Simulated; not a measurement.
Input:

Input:
```yaml
crystal:
  lattice:
    - [4.183699904, 0.0, 0.0]
    - [-2.091849952, 3.6231903987, 0.0]
    - [0.0, 0.0, 5.7303474313]
  atoms:
    - { symbol: Te, position: [0.3333333333, 0.6666666667, 0.25] }
    - { symbol: Te, position: [0.6666666667, 0.3333333333, 0.75] }
    - { symbol: Pd, position: [0.0, 0.0, 0.0] }
    - { symbol: Pd, position: [0.0, 0.0, 0.5] }
kpoints:
  mp_grid: { grid: [11, 11, 7] }
hamiltonian:
  xc: r2scan
  pseudopotentials: { kind: paw }
scf:
  occupations: { method: gaussian, width: 0.05 }
relax:
  f_tol: 0.01
  max_steps: 60
  cell: { stress_tol: 0.008 }
output: { eigenvalues: true }
```

Output (shortened):

```
Pseudopotential: Te, paw, valence charge 16
Pseudopotential: Pd, paw, valence charge 18
Functional definition: r2SCAN
Crystal: 4 atoms, lattice volume = 86.863 Å³
Basis set: ecut = 500 eV, 2223 PW (Γ), exchange–correlation on 128×128×180 points (64 copies of the dense FFT grid, shifted against one another)
Bands: 41, of which v1, the nominal top of the filled ones, is band 34 counted from 1 (33 counted from 0)
Symmetry: 24 space group operations
Space group: P63/mmc (ITA 194), of the structure as read, at distance tolerance 4.4e-5 Å
k-points: 64 of 847
SCF iter   1: F=—  HF=-27962.521074 eV  |F-HF|=—  |Δ(HF+E_count)|=         —  Δρ=9.33e-3  dr2=4.92e-2  dr2_τ=1.79e-2  ethr=1.77e-3  ⟨swp⟩=6.9  Hψ=10776  notcnv=0  defer=15
preconditioner: auto → LDOS
SCF iter   2: F=—  HF=-27962.548023 eV  |F-HF|=—  |Δ(HF+E_count)|=   2.69e-2  Δρ=1.89e-3  dr2=1.94e-3  dr2_τ=8.24e-4  ethr=7.24e-5  ⟨swp⟩=2.0  Hψ=4436  notcnv=0  defer=131
SCF iter   3: F=—  HF=-27962.548770 eV  |F-HF|=—  |Δ(HF+E_count)|=   7.47e-4  Δρ=8.76e-4  dr2=6.40e-4  dr2_τ=5.07e-5  ethr=2.85e-6  ⟨swp⟩=2.0  Hψ=4669  notcnv=0  defer=131
SCF iter   4: F=—  HF=-27962.548662 eV  |F-HF|=—  |Δ(HF+E_count)|=   1.08e-4  Δρ=1.88e-4  dr2=3.89e-5  dr2_τ=3.18e-6  ethr=9.42e-7  ⟨swp⟩=2.0  Hψ=3222  notcnv=0  defer=131
SCF iter   5: F=—  HF=-27962.548661 eV  |F-HF|=—  |Δ(HF+E_count)|=   8.72e-7  Δρ=5.95e-5  dr2=2.96e-6  dr2_τ=4.06e-8  ethr=5.72e-8  ⟨swp⟩=2.1  Hψ=3542  notcnv=0  defer=131
SCF iter   6: F=-27962.548660 eV  HF=-27962.548660 eV  |F-HF|=2.48e-8  |Δ(HF+E_count)|=   5.21e-7  Δρ=1.13e-5  dr2=8.79e-8  dr2_τ=2.39e-9  ethr=1.47e-10  ⟨swp⟩=8.8  Hψ=14002  notcnv=0
SCF 1 converged in 6 iterations: F = -27962.548660 eV  dr2 = 8.79e-8
relax step   1: F+E_penalty+E_count = -27962.54866038 eV  Δ(F+E_penalty+E_count) = +0.000e0 eV  max|allowed force component| = 6.939e-18 eV/Å  Δτ_max = 0.0000 Å  P = +0.102 GPa  Ω = 86.863 Å³  (6 SCF iters, dr2 threshold 1.00e-7 eV, accepted)
Crystal: 4 atoms, lattice volume = 87.090 Å³
iter 1 solved again at ethr=1.33e-7 eV; its pass at ethr=3.10e-3 eV (dr2=9.04e-5 eV) is discarded
SCF iter   1: F=—  HF=-27962.547946 eV  |F-HF|=—  |Δ(HF+E_count)|=         —  Δρ=3.41e-4  dr2=1.29e-4  dr2_τ=3.14e-4  ethr=1.33e-7  ⟨swp⟩=2.0  Hψ=11728  notcnv=0
preconditioner: auto → LDOS
SCF iter   2: F=—  HF=-27962.548475 eV  |F-HF|=—  |Δ(HF+E_count)|=   5.29e-4  Δρ=2.75e-4  dr2=4.81e-5  dr2_τ=7.28e-6  ethr=1.33e-7  ⟨swp⟩=2.0  Hψ=4799  notcnv=0
SCF iter   3: F=—  HF=-27962.548462 eV  |F-HF|=—  |Δ(HF+E_count)|=   1.31e-5  Δρ=5.02e-5  dr2=2.77e-6  dr2_τ=1.17e-7  ethr=7.07e-8  ⟨swp⟩=2.0  Hψ=4595  notcnv=0
SCF iter   4: F=—  HF=-27962.548458 eV  |F-HF|=—  |Δ(HF+E_count)|=   3.84e-6  Δρ=2.02e-5  dr2=3.60e-7  dr2_τ=1.14e-8  ethr=4.07e-9  ⟨swp⟩=2.0  Hψ=4099  notcnv=0
SCF iter   5: F=-27962.548458 eV  HF=-27962.548458 eV  |F-HF|=9.96e-9  |Δ(HF+E_count)|=   5.02e-8  Δρ=5.58e-6  dr2=1.90e-8  dr2_τ=6.32e-10  ethr=4.98e-11  ⟨swp⟩=3.4  Hψ=10922  notcnv=0
SCF 2 converged in 5 iterations: F = -27962.548458 eV  dr2 = 1.90e-8
relax step   2: F+E_penalty+E_count = -27962.54845835 eV  Δ(F+E_penalty+E_count) = +2.020e-4 eV  max|allowed force component| = 6.216e-18 eV/Å  Δτ_max = 0.0000 Å  P = -0.171 GPa  Ω = 87.090 Å³  energy of the carried Pulay correction = -1.544e-4 eV  (5 SCF …
Crystal: 4 atoms, lattice volume = 86.946 Å³
iter 1 solved again at ethr=5.40e-8 eV; its pass at ethr=3.10e-3 eV (dr2=3.67e-5 eV) is discarded
SCF iter   1: F=—  HF=-27962.548427 eV  |F-HF|=—  |Δ(HF+E_count)|=         —  Δρ=2.08e-4  dr2=5.08e-5  dr2_τ=1.24e-4  ethr=5.40e-8  ⟨swp⟩=2.0  Hψ=11443  notcnv=0
preconditioner: auto → LDOS
SCF iter   2: F=—  HF=-27962.548644 eV  |F-HF|=—  |Δ(HF+E_count)|=   2.16e-4  Δρ=1.64e-4  dr2=1.68e-5  dr2_τ=2.66e-6  ethr=5.40e-8  ⟨swp⟩=2.0  Hψ=4792  notcnv=0
SCF iter   3: F=—  HF=-27962.548629 eV  |F-HF|=—  |Δ(HF+E_count)|=   1.47e-5  Δρ=3.21e-5  dr2=1.30e-6  dr2_τ=3.82e-8  ethr=2.46e-8  ⟨swp⟩=2.0  Hψ=4668  notcnv=0
SCF iter   4: F=—  HF=-27962.548632 eV  |F-HF|=—  |Δ(HF+E_count)|=   3.12e-6  Δρ=1.18e-5  dr2=1.41e-7  dr2_τ=4.46e-9  ethr=1.91e-9  ⟨swp⟩=2.6  Hψ=4223  notcnv=0
SCF iter   5: F=—  HF=-27962.548632 eV  |F-HF|=—  |Δ(HF+E_count)|=   2.02e-8  Δρ=4.19e-6  dr2=1.10e-8  dr2_τ=3.27e-10  ethr=2.07e-10  ⟨swp⟩=2.5  Hψ=4127  notcnv=0
SCF iter   6: F=—  HF=-27962.548632 eV  |F-HF|=—  |Δ(HF+E_count)|=   1.04e-9  Δρ=8.27e-7  dr2=4.49e-10  dr2_τ=2.56e-11  ethr=1.62e-11  ⟨swp⟩=2.1  Hψ=4392  notcnv=0
SCF iter   7: F=—  HF=-27962.548632 eV  |F-HF|=—  |Δ(HF+E_count)|=  1.09e-10  Δρ=1.32e-7  dr2=1.12e-11  dr2_τ=5.58e-13  ethr=1.00e-12  ⟨swp⟩=2.0  Hψ=4562  notcnv=0
SCF iter   8: F=-27962.548632 eV  HF=-27962.548632 eV  |F-HF|=1.46e-11  |Δ(HF+E_count)|=  1.46e-11  Δρ=1.14e-8  dr2=7.90e-14  dr2_τ=8.85e-15  ethr=1.00e-12  ⟨swp⟩=5.6  Hψ=10600  notcnv=0
SCF 3 converged in 8 iterations: F = -27962.548632 eV  dr2 = 7.90e-14
relax step   3: F+E_penalty+E_count = -27962.54863203 eV  Δ(F+E_penalty+E_count) = +2.835e-5 eV  max|allowed force component| = 6.939e-18 eV/Å  Δτ_max = 0.0000 Å  P = +0.002 GPa  Ω = 86.946 Å³  energy of the carried Pulay correction = -5.676e-5 eV  (8 SCF iters, accepted)
Crystal: 4 atoms, lattice volume = 86.946 Å³
iter 1 solved again at ethr=1.81e-8 eV; its pass at ethr=3.10e-3 eV (dr2=1.23e-5 eV) is discarded
SCF iter   1: F=—  HF=-27962.548691 eV  |F-HF|=—  |Δ(HF+E_count)|=         —  Δρ=1.72e-5  dr2=5.63e-9  dr2_τ=8.82e-9  ethr=1.81e-8  ⟨swp⟩=4.0  Hψ=19391  notcnv=0
preconditioner: auto → LDOS
SCF iter   2: F=—  HF=-27962.548692 eV  |F-HF|=—  |Δ(HF+E_count)|=   1.15e-6  Δρ=1.20e-6  dr2=9.30e-10  dr2_τ=9.37e-11  ethr=8.28e-12  ⟨swp⟩=2.8  Hψ=5263  notcnv=0
SCF iter   3: F=—  HF=-27962.548692 eV  |F-HF|=—  |Δ(HF+E_count)|=  4.29e-10  Δρ=5.28e-7  dr2=1.73e-10  dr2_τ=3.60e-11  ethr=1.37e-12  ⟨swp⟩=2.0  Hψ=4800  notcnv=0
SCF iter   4: F=—  HF=-27962.548692 eV  |F-HF|=—  |Δ(HF+E_count)|=  7.28e-12  Δρ=1.27e-7  dr2=9.03e-12  dr2_τ=6.04e-13  ethr=1.00e-12  ⟨swp⟩=1.0  Hψ=2624  notcnv=0
SCF iter   5: F=-27962.548692 eV  HF=-27962.548692 eV  |F-HF|=0.00e0  |Δ(HF+E_count)|=    0.00e0  Δρ=1.82e-8  dr2=2.17e-13  dr2_τ=1.31e-14  ethr=1.00e-12  ⟨swp⟩=5.2  Hψ=11591  notcnv=0
SCF 4 converged in 5 iterations: F = -27962.548692 eV  dr2 = 2.17e-13
relax step   4: F+E_penalty+E_count = -27962.54869232 eV  Δ(F+E_penalty+E_count) = -6.029e-5 eV  max|allowed force component| = 6.794e-18 eV/Å  Δτ_max = 0.0000 Å  P = +0.002 GPa  Ω = 86.946 Å³  stress off target by 5.06e-3 GPa  SCF on the basis re-selected at …
basis re-selected at this cell: Δ(F+E_penalty+E_count) = -6.029e-5 eV, ΔP = +0.000 GPa vs the last step
the relaxation is at rest under the 24 symmetry operations that the run kept from its start: a minimum is not shown …
SCF converged after 5 iterations
Stability not checked: this state was not tested for a lower state beside it, because too few of the mixer's solves of this state at the end of the SCF gave a …
Free energy (F): -27962.548692 eV
Harris-Foulkes:  -27962.548692 eV  (|F-HF|=0.00e0)
Internal energy: -27962.545362 eV  (E = F + TS)
E sigma→0 (E₀):  -27962.547027 eV
Entropy (-TS):   -0.003330 eV (-0.832 meV/atom)
Fermi energy:    14.352672 eV
--- Per-component energies (eV) ---
  E_band       = -911.427667
  E_kinetic    = 1393.385363
  E_local      = -6648.406878  (includes V_loc(G=0)·N_el)
  E_nonlocal   = -183.572885
  E_hartree    = 3324.748574
  E_xc         = -551.125133
  E_vxc        = -689.193186  (∫ρ·V_xc dr)
  E_paw        = -16919.173577  (= ΣΔE_a)
  E_vpaw       = -1481.239208  (= ΣTr[D̂ρ^β])
  E_aug_tail   = 0.000136  (compensation charges beyond the density's cutoff)
  E_vtau       = 48.101803  (kinetic-family band-sum trace: ∫τ·v_τ [+ j·A + Jᵃ·Aᵃ] dr)
  E_ewald      = -8378.066501
  E_core_change = -0.334462  (= ΣΔE_core)
  E_smearing   = -0.003330  (= −TS)
  E_closure    = 0.000000  (closes the sum)
  Σ components = -27962.548692   (vs F -27962.548692, Δ=0.00e0)
  [band-id]    e_kinetic+e_local+e_nonlocal+2·e_hartree+e_vxc+e_vpaw+e_augmentation_tail+e_vtau = -911.427707   (vs E_band -911.427667, Δ=-3.96e-5)
--- Forces (eV/Å), atoms counted from 1 ---
  atom   1  Te     0.00000000     0.00000000     0.00000000
  atom   2  Te     0.00000000     0.00000000     0.00000000
  atom   3  Pd     0.00000000     0.00000000     0.00000000
  atom   4  Pd     0.00000000     0.00000000     0.00000000
  max |Σ_I F_I| component: 5.78e-19 eV/Å
--- Stress (GPa, compression-positive) ---
        0.000550       0.000000       0.000000
        0.000000       0.000550       0.000000
        0.000000       0.000000       0.005056
  P = ⅓ Tr σ = 0.0021 GPa (0.021 kbar)
--- Band table (eV; the first three rows and the last of 64) ---
  k-point 0: bands = ["-72.6864", "-72.6752", "-37.6576", "-37.6260", "-37.6260", "-37.6115", "-37.6115", "-37.5083", "-24.1421", "-24.1421", "-24.1345", "-24.1343", "-24.1333", "-24.1333", "-24.1314", "-24.1314", "-24.1308", "-24.1308", "0.5055", "2.8716", …
  k-point 1: bands = ["-72.6858", "-72.6757", "-37.6502", "-37.6253", "-37.6253", "-37.6123", "-37.6123", "-37.5157", "-24.1416", "-24.1416", "-24.1345", "-24.1343", "-24.1336", "-24.1336", "-24.1314", "-24.1314", "-24.1309", "-24.1309", "0.5848", "2.6748", …
  k-point 2: bands = ["-72.6843", "-72.6773", "-37.6297", "-37.6233", "-37.6233", "-37.6143", "-37.6143", "-37.5366", "-24.1403", "-24.1403", "-24.1347", "-24.1347", "-24.1344", "-24.1343", "-24.1314", "-24.1314", "-24.1311", "-24.1311", "0.8185", "2.2103", …
  k-point 63: bands = ["-72.6820", "-72.6795", "-37.6218", "-37.6215", "-37.6185", "-37.6182", "-37.5996", "-37.5665", "-24.1392", "-24.1390", "-24.1386", "-24.1355", "-24.1319", "-24.1314", "-24.1308", "-24.1308", "-24.1302", "-24.1300", "2.2276", "2.2510", …
--- Relaxed structure (3 steps of the walk, 2 accepted, 1 SCFs on fresh bases) ---
  F+E_penalty+E_count = -27962.54869232 eV   max|allowed force component| = 6.794e-18 eV/Å   (the final SCF, on the basis selected at the relaxed cell)
  cell:  # Å, volume = 86.9461 Å³
    - [4.184610933872239, 0.0, 0.0]
    - [-2.0923054669361196, 3.6239793736874826, 0.0]
    - [0.0, 0.0, 5.733363487118181]
  atoms:
    - { symbol: Te, position: [0.33333333333333337, 0.6666666666666669, 0.25] }
    - { symbol: Te, position: [0.6666666666666667, 0.33333333333333337, 0.7500000000000001] }
    - { symbol: Pd, position: [0.0, 0.0, 0.0] }
    - { symbol: Pd, position: [0.0, 0.0, 0.5] }
```

Cost: around 80 core-seconds (rough) on shared cores.

Space group P6_3/mmc (NiAs type). The workflow started from a Materials Project entry (that database holds measured and hypothetical structures alike); the Crystallography Open Database files this formula in space group No. 194, but the cells were not matched. Whether it is the stable phase at ambient conditions was not checked. The r²SCAN relaxation kept the symmetry of its start; its stability against distortions is not shown here. The run is not spin-polarised. Scalar-relativistic: spin–orbit coupling is off unless named, which matters more the heavier the elements.

Potentials: the later of the program's two PAW sets.

The program is a plane-wave DFT code.
